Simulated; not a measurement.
PbI₂ (CdI2 type, P-3m1) at seven volumes, plane-wave PAW LDA, shape and atoms relaxed at each. One row is withheld.

| V (Å³/atom) | P (GPa) | gap on the k-mesh (eV) |
|---|---|---|
| 35.603 | 2.30 | 1.71 |
| 36.777 | ? | ? |
| 37.951 | 0.58 | 1.84 |
| 39.125 | 0.00 | 1.90 |
| 40.298 | -0.44 | 1.97 |
| 41.472 | -0.70 | 2.05 |
| 42.646 | -0.89 | 2.13 |

Task: Fit the shown pressures and predict the withheld one.

Result: P = (3/2)B₀(x^(7/2) − x^(5/2))[1 + (3/4)(B′ − 4)(x − 1)] with x = (V₀/V)^(2/3). Least squares on the six rows gives V₀ = 39.121 Å³/atom, B₀ = 16.0 GPa, B′ = 9.43. At V = 36.777, x = 1.0421 and P = 1.31 GPa. The run itself gave 1.34 GPa.

Task: Do the same for the gap.

Result: A parabola in y = ln(V/V₀) gives E_g = 1.90 + (2.3)y + (3)y² eV; at y = -0.0618 that is 1.77 eV. The run gave 1.77 eV.

Symmetry was held in the LDA relaxation; of distortions, only those at the zone centre were tested. A crystal of weakly bound layers computed without a dispersion correction: the cell and the soft elastic constants depend strongly on that. Scalar-relativistic: spin–orbit coupling is off unless named, which matters more the heavier the elements.

Potentials: the later of the program's two PAW sets.
